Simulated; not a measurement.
This cell of SiS2 (space group I-42d) is off equilibrium:

```yaml
crystal:
  lattice:
    - [-2.75119, 2.75119, 4.30181]
    - [2.75119, -2.75119, 4.30181]
    - [2.75119, 2.75119, -4.30181]
  atoms:
    - { symbol: Si, position: [0.75000, 0.25000, 0.50000] }
    - { symbol: Si, position: [0.00000, 0.00000, 0.00000] }
    - { symbol: S, position: [0.08540, 0.11021, 0.45714] }
    - { symbol: S, position: [0.87500, 0.35019, 0.97519] }
    - { symbol: S, position: [0.64981, 0.62500, 0.52481] }
    - { symbol: S, position: [0.37500, 0.89981, 0.02481] }
```

Computed with PBEsol (plane waves to 420 eV, PAW, scalar-relativistic). k mesh 7×7×7 (Γ-centred), Fermi-Dirac smearing 0.05 eV. E stands for the smeared free energy. Compression counts positive. SiS2 was relaxed with its symmetry unable to fall. This is one of several known forms of SiS2; the measured ambient cells at hand have space group No. 72.

Q: What forces act on the atoms (eV/Å, Cartesian)?

A: 
```csv
atom,Fx,Fy,Fz
Si1,0.164,-0.227,-0.128
Si2,-0.298,-0.295,0.173
S3,0.199,0.633,0.012
S4,-0.035,-0.013,0.026
S5,-0.093,-0.026,0.000
S6,0.062,-0.073,-0.083
```

Q: Give the stress tensor in GPa and the pressure.

A: 
```
   0.59     0.33    -0.44
   0.33     1.01     0.07
  -0.44     0.07     0.47
```
The pressure, a third of the trace, is 0.69 GPa.

Q: In it atom 3 sits (-0.050, -0.050, -0.050) Å away from its relaxed site. What is its energy relative to the relaxed cell?

A: 21 meV/cell.

(For displaced atoms, the force is minus the slope of the energy, and its curvature is a force constant, which sets phonon frequencies.)
